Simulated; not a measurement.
Gd (simple cubic, Pm-3m) at seven volumes, the unnamed program at the PBE level (PAW), scaled uniformly. One row is withheld.

```
V (Å³/atom)  P (GPa)
-----------  -------
31.725             ?
32.770          1.76
33.816          0.83
34.862          0.00
35.908         -0.74
36.954         -1.39
38.000         -1.95
```

**Question.** Fit the shown pressures and predict the withheld one.

**Answer.** P = (3/2)B₀(x^(7/2) − x^(5/2))[1 + (3/4)(B′ − 4)(x − 1)] with x = (V₀/V)^(2/3). Least squares on the six rows gives V₀ = 34.857 Å³/atom, B₀ = 26.0 GPa, B′ = 3.12. At V = 31.725, x = 1.0648 and P = 2.83 GPa. The run itself gave 2.82 GPa.

The cell is a constructed one: a structure type filled with these elements; neither database checked (COD, Materials Project) lists it. It is not the phase usual at ambient conditions (space group No. 194). The cell was relaxed with PBE under the symmetry of its start. At this level the phase is mechanically unstable. The final state is ferromagnetic, chosen from 3 collinear starts compared on coarse meshes (ties went to the first, and starts can fall back to one state), not a proven ground state. The 4f shell is in the valence, and the state reached may lie above the lowest one. No Hubbard U is applied. Scalar-relativistic: spin–orbit coupling is off unless named, which matters more the heavier the elements.

Potentials: the later of the program's two PAW sets.
